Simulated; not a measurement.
MoP:
```cif
data_MoP
_chemical_formula_sum 'Mo1 P1'
_space_group_name_H-M_alt 'P-6m2'
_space_group_IT_number 187
_space_group_name_Hall 'P -6 2'
_cell_length_a 3.23468
_cell_length_b 3.23468
_cell_length_c 3.18230
_cell_angle_alpha 90.000
_cell_angle_beta 90.000
_cell_angle_gamma 120.000
loop_
_atom_site_label
_atom_site_type_symbol
_atom_site_symmetry_multiplicity
_atom_site_Wyckoff_symbol
_atom_site_fract_x
_atom_site_fract_y
_atom_site_fract_z
_atom_site_occupancy
Mo1 Mo 1 a 0.00000 0.00000 0.00000 1
P1 P 1 f 0.66667 0.33333 0.50000 1
```

Relaxed with r²SCAN.

Question: Tabulate the valence density and the electron localisation function along the shortest Mo–Mo contact (3.18 Å), r²SCAN (plane waves, PAW).

Answer: 

| distance from Mo (Å) | density (e/Å³) | ELF |
|---|---|---|
| 0.32 | 6.36 | 0.60 |
| 0.48 | 5.18 | 0.72 |
| 0.64 | 3.23 | 0.67 |
| 0.80 | 1.56 | 0.47 |
| 0.95 | 0.68 | 0.21 |
| 1.11 | 0.37 | 0.12 |
| 1.27 | 0.28 | 0.15 |
| 1.43 | 0.25 | 0.25 |
| 1.59 | 0.24 | 0.30 |
| 1.75 | 0.25 | 0.25 |
| 1.91 | 0.28 | 0.15 |
| 2.07 | 0.37 | 0.12 |
| 2.23 | 0.68 | 0.21 |
| 2.39 | 1.56 | 0.47 |
| 2.55 | 3.23 | 0.67 |
| 2.70 | 5.18 | 0.72 |
| 2.86 | 6.36 | 0.60 |

The density is the valence pseudo-density with augmentation charge, so density and ELF within about 1 Å of a nucleus are not all-electron values.

Symmetry was held in the r²SCAN relaxation; of distortions, only those at the zone centre were tested. The run is not spin-polarised.

Potentials: the later of the program's two PAW sets.
